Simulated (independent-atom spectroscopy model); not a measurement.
## X-ray reflectivity of Ir / TiO₂ / HfO₂ / Ni / GaN

Simulated: specular X-ray reflectivity by Parratt recursion with Névot-Croce roughness and Henke factors; no beam divergence or background; θ is the grazing angle of incidence, not 2θ. Photon energy 6930.3 eV; layers from the top.

```
layer  density (g/cm³)  thickness (nm)  roughness of its top (nm)
   Ir            21.73            11.2                       0.14
 TiO₂             3.77            6.08                        0.2
 HfO₂              8.8            40.3                       0.72
   Ni             7.85            1.98                       0.18
  GaN             6.15       substrate                       0.66
```

```tsv
θ (°)	log₁₀ R
0.07	-0.01
0.09	-0.01
0.11	-0.02
0.13	-0.02
0.15	-0.02
0.17	-0.03
0.19	-0.03
0.21	-0.03
0.23	-0.04
0.25	-0.04
0.27	-0.04
0.29	-0.05
0.31	-0.05
0.33	-0.06
0.35	-0.06
0.37	-0.07
0.39	-0.07
0.41	-0.08
0.43	-0.08
0.45	-0.09
0.47	-0.10
0.49	-0.10
0.51	-0.11
0.53	-0.12
0.55	-0.14
0.57	-0.15
0.59	-0.17
0.61	-0.19
0.63	-0.22
0.65	-0.25
0.67	-0.30
0.69	-0.36
0.71	-0.45
0.73	-0.56
0.75	-0.71
0.77	-0.91
0.79	-1.14
0.81	-1.33
0.83	-1.44
0.85	-1.41
0.87	-1.32
0.89	-1.27
0.91	-1.24
0.93	-1.21
0.95	-1.21
0.97	-1.24
0.99	-1.30
1.01	-1.35
1.03	-1.43
1.05	-1.57
```

The reflectivity stays below one half from 0.69° on. Away from its ends the grid shows 1 minimum deeper than 0.02 in log₁₀ R, and log₁₀ R is -1.6 at 1.05°.
